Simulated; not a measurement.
The cell whose phonons are given is a generated cell of SnO: the first start was made by placing the elements on the sites of a structure type, and the end was not matched to a known phase here, so it may be hypothetical. Known forms of SnO include space group No. 129.

Phonons of a relaxed structure of SnO by density-functional perturbation theory (low response-accuracy setting, no LO–TO term) at Γ and zone-boundary points with q components 0 or ½ of the primitive reciprocal vectors. Method: PBE (plane waves to 420 eV, PAW, scalar-relativistic). Γ-centred k-mesh 10×10×6, Fermi–Dirac smearing 0.05 eV. The values are rounded to 5 cm⁻¹; in metals and narrow-gap cells they move by 10 % and more with mesh and smearing.

```
CELL_PARAMETERS angstrom
      3.26318     0.00000     0.00000
      0.00000     3.26318     0.00000
      0.00000     0.00000     6.34126
ATOMIC_POSITIONS crystal
  Sn 0.00000 0.50000 0.00000
  Sn 0.50000 0.00000 0.50000
  O  0.00000 0.00000 0.25000
  O  0.00000 0.00000 0.75000
```

Space group P4₂/mmc (No. 131).

### Question
Is this structure dynamically stable at those wavevectors?

### Answer
It is dynamically unstable: imaginary modes at Γ (55i cm⁻¹), X (½, 0, 0) (50i cm⁻¹), Z (0, 0, ½) (35i cm⁻¹).

### Question
Give the phonon wavenumbers.

### Answer
| q | wavenumbers (cm⁻¹; i marks imaginary) |
|---|---|
| Γ | 55i (×2), 0 (×3), 155 (×2), 200, 220, 295 (×2), 355 |
| X (½, 0, 0) | 50i, 75, 85, 95, 120, 155, 195, 240, 250, 285, 310, 340 |
| M (½, ½, 0) | 50, 95 (×2), 110, 160, 210 (×3), 240, 290 (×2), 355 |
| Z (0, 0, ½) | 35i (×2), 55 (×2), 135 (×2), 240 (×4), 330 (×2) |

### Question
The atoms are displaced along the most unstable mode at Γ (one member of a degenerate set) (largest move 0.15 Å) and cell and atoms are relaxed. What results?

### Answer
The pattern moves Sn by 0.83, O by 1.00 (largest amplitude of each element, relative to the largest of all) and lowers the symmetry to Pmm2 (No. 25) in a cell of 4 atoms. On relaxation it does not go back: it reaches Pmm2 (No. 25), 0.08 eV/atom below the parent; volume +31.1 %.

```cif
data_O2Sn2
_chemical_formula_sum 'Sn2 O2'
_space_group_name_H-M_alt 'Pmm2'
_space_group_IT_number 25
_space_group_name_Hall 'P 2 -2'
_cell_length_a 3.12581
_cell_length_b 5.79568
_cell_length_c 4.88517
_cell_angle_alpha 90.000
_cell_angle_beta 90.000
_cell_angle_gamma 90.000
loop_
_atom_site_label
_atom_site_type_symbol
_atom_site_symmetry_multiplicity
_atom_site_Wyckoff_symbol
_atom_site_fract_x
_atom_site_fract_y
_atom_site_fract_z
_atom_site_occupancy
Sn1 Sn 1 a 0.00000 0.00000 0.60775 1
Sn2 Sn 1 d 0.50000 0.50000 0.04567 1
O1 O 2 g 0.00000 0.26884 0.88351 1
```

### Question
The atoms are displaced along the most unstable mode at X (½, 0, 0) (largest move 0.15 Å) and cell and atoms are relaxed. What results?

### Answer
The pattern moves Sn by 1.00, O by 0.00 (largest amplitude of each element, relative to the largest of all) and lowers the symmetry to Pmma (No. 51) in a cell of 8 atoms. On relaxation it does not go back: it reaches Pmma (No. 51), 0.05 eV/atom below the parent; volume -3.1 %.

SnO is modelled in the orthorhombic space group Pmma (No. 51), Pearson symbol oP8. Cell: a = 6.1399 Å, b = 5.9921 Å, c = 3.5580 Å, α = β = γ = 90.00°. Sn1 on 2c has 4 O at 2.337 Å (square planar). Sn2 on 2f has 4 O at 2.260 Å. O on 4g has 4 Sn at 2.260–2.337 Å. (Neighbours: up to the widest gap in distance over summed covalent radii, below 1.35, at either atom; cation-cation and far metal-metal contacts left out.)

No spin polarisation in the result.
